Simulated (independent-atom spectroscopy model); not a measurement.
Model calculation of the specular X-ray reflectivity by Parratt recursion with Névot-Croce roughness and Henke factors; no beam divergence or background; θ is the grazing angle of incidence, not 2θ. Photon energy 17479.3 eV (λ = 0.7093 Å).

Q: A film of ZnO lies on MgO (density 3.58 g/cm³, roughness 0.15 nm). What thickness, density and surface roughness give this curve?

(θ (°), log₁₀ R): (0.070, -0.02), (0.090, -0.03), (0.110, -0.04), (0.130, -0.08), (0.150, -0.48), (0.170, -0.99), (0.190, -1.53), (0.210, -1.73), (0.230, -1.83), (0.250, -2.50), (0.270, -2.26), (0.290, -2.49), (0.310, -3.11), (0.330, -2.77), (0.350, -2.97), (0.370, -3.71), (0.390, -3.27), (0.410, -3.35), (0.430, -4.24), (0.450, -3.79), (0.470, -3.70), (0.490, -4.51), (0.510, -4.42), (0.530, -4.04), (0.550, -4.59), (0.570, -5.29), (0.590, -4.43), (0.610, -4.69), (0.630, -6.51), (0.650, -4.86), (0.670, -4.84), (0.690, -5.72), (0.710, -5.32), (0.730, -5.07), (0.750, -5.50), (0.770, -5.70), (0.790, -5.33), (0.810, -5.50), (0.830, -5.83), (0.850, -5.60), (0.870, -5.60), (0.890, -5.85), (0.910, -5.82), (0.930, -5.75), (0.950, -5.89), (0.970, -5.96), (0.990, -5.91), (1.010, -5.98), (1.030, -6.07), (1.050, -6.06)

A: The curve was made with thickness 29.9 nm, density 4.88 g/cm³ and roughness 0.98 nm. In a fit the fringe spacing fixes the thickness, the fringe contrast, and the critical angle where the film's is the higher one, the density, and the decay at high angle the roughness. Three successive clear minima on this grid, from 0.83° to 0.97°, give λ/(2Δsin θ) ≈ 29 nm without a refraction correction.
